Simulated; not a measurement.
Data:

Sn₂GeTe₃:
Space group P-3m1 (No. 164); a = b = 4.351 Å, c = 10.686 Å, α = β = 90.00°, γ = 120.00°

| atom | site | symmetry | x | y | z |
|---|---|---|---|---|---|
| Sn | 2d | 3m. | 0.6667 | 0.3333 | 0.1744 |
| Ge | 1b | -3m. | 0.0000 | 0.0000 | 0.5000 |
| Te | 2d | 3m. | 0.3333 | 0.6667 | 0.3492 |
| Te | 1a | -3m. | 0.0000 | 0.0000 | 0.0000 |

This is the PBEsol-relaxed structure.

Question: All from DFT-PBEsol with PAW potentials, unless another level is named. Predict the electronic character.

Answer: no gap, with almost no states at the Fermi level (zero-gap or semimetallic).

Question: And the formation energy from the elements (no fitted shifts)?

Answer: -0.21 eV/atom.

Question: Next, the HSE06 gap on the PBEsol cell?

Answer: 0.22 eV (a hybrid on a coarse mesh can open a false gap in a semimetal).

Question: Next, the gap with spin–orbit coupling?

Answer: about 0.11 eV on the mesh and path.

The workflow started from a Materials Project entry (that database holds measured and hypothetical structures alike); the Crystallography Open Database copy checked does not list it. Its standing as an ambient phase is unchecked. The cell was relaxed with PBEsol under the symmetry of its start; of distortions, only those at the zone centre were tested, and some modes there are weakly imaginary. The references are the lowest solids computed at this level, not always the standard phases. Spin–orbit coupling is left out wherever it is not named.

Potentials: the later of the program's two PAW sets.
